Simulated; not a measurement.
**Ba6LiNb2IrCl2O12: Electric field gradients**

The cell is a computed structure from the Materials Project (it need not be an observed phase).

Space group C2/m (No. 12); a = 10.6761, b = 5.9965, c = 15.2194 Å, β = 95.91°.

| site | Wyckoff | site symmetry | x | y | z |
| --- | --- | --- | --- | --- | --- |
| Ba1 | 4i | m | 0.3293 | 0.0000 | 0.3634 |
| Ba2 | 4i | m | 0.3517 | 0.0000 | 0.7830 |
| Ba4 | 4i | m | 0.7165 | 0.0000 | 0.9012 |
| Li | 2b | 2/m | 0.5000 | 0.0000 | 0.0000 |
| Nb | 4i | m | 0.0290 | 0.0000 | 0.8189 |
| Ir | 2a | 2/m | 0.0000 | 0.0000 | 0.0000 |
| Cl | 4i | m | 0.6553 | 0.0000 | 0.4242 |
| O13 | 8j | 1 | 0.4535 | 0.7518 | 0.9087 |
| O14 | 8j | 1 | 0.6111 | 0.7368 | 0.7606 |
| O17 | 4i | m | 0.8622 | 0.0000 | 0.7552 |
| O21 | 4i | m | 0.8384 | 0.0000 | 0.0694 |

One atom of each set is listed; the run and its k-mesh use a cell of 24 atoms with edges of 6.12, 6.12, 15.22 Å.

All values are calculated (DFT, r2SCAN, plane waves and PAW, scalar-relativistic, 500 eV cutoff, Γ-centred 5×5×2 k-points, Fermi–Dirac smearing 0.02 eV), not measured.

Conventions: |V_zz| ≥ |V_yy| ≥ |V_xx|, η = (V_xx − V_yy)/V_zz, C_Q = eQV_zz/h. ν_Q = 3|C_Q|/[2I(2I − 1)].

¹³⁷Ba: I = 3/2, Q = 236.0 mb; ⁶Li: I = 1, Q = -0.8080 mb; ⁹³Nb: I = 9/2, Q = -320.0 mb; Ir-191: I = 3/2, Q = 816.0 mb; Cl-35: I = 3/2, Q = -81.12 mb; O-17: I = 5/2, Q = -25.58 mb. Q values from Pyykkö, Mol. Phys. 116, 1328 (2018).

```csv
site,atoms,first shell,C_Q (MHz),η,ν_Q (MHz)
Ba1,2,"3 O at 2.58–2.59 Å, 4 Cl at 3.22–3.69 Å; also 3 Ba at 4.01–4.10 Å",-94.6,0.19,47.3
Ba2,2,"9 O at 2.57–3.24 Å, 1 Cl at 3.15 Å",59.3,0.54,29.7
Ba4,2,10 O at 2.75–3.19 Å; also 1 Li at 2.88 Å,-74.0,0.56,37.0
Li,1,4 O at 2.06 Å,-0.013,0.02,0.019
Nb,2,6 O at 1.93–2.24 Å,40.2,0.26,1.68
Ir,1,6 O at 2.08–2.11 Å,223,0.64,112
Cl,2,5 Ba at 3.15–3.69 Å,-1.38,0.02,0.688
O13,4,"1 Li at 2.06 Å, 1 Ir at 2.08 Å, 1 Nb at 2.24 Å; also 3 Ba at 2.57–3.19 Å",-4.74,0.41,0.711
O14,4,1 Nb at 1.93 Å; also 4 Ba at 2.59–3.24 Å,-1.03,0.83,0.154
O17,2,1 Nb at 1.94 Å; also 4 Ba at 2.58–3.03 Å,1.27,0.28,0.190
O21,2,"1 Nb at 2.10 Å, 1 Ir at 2.11 Å, angle 84°; also 4 Ba at 2.75–3.18 Å",-5.17,0.31,0.776
```

The largest force is 0.7 eV/Å, so the atoms aren't at the calculated equilibrium and relaxing them would move these values. Spin–orbit coupling is left out, which by the program's warning shifts gradients at and beside heavy atoms such as Ir by some per cent, and by up to a factor of two. With these PAW files V_zz is typically within 2 to 3 % of all-electron values, but misses above 10 % occur on Li.

Hardware: 2 threads of Arm Neoverse N1 (aarch64; 8 cores open to the job, memory cap 5.0 GiB, no GPU), a shared host with a load of 1.4 a core. Wall time 4 min, CPU time 8 min, peak memory 2.7 GiB.
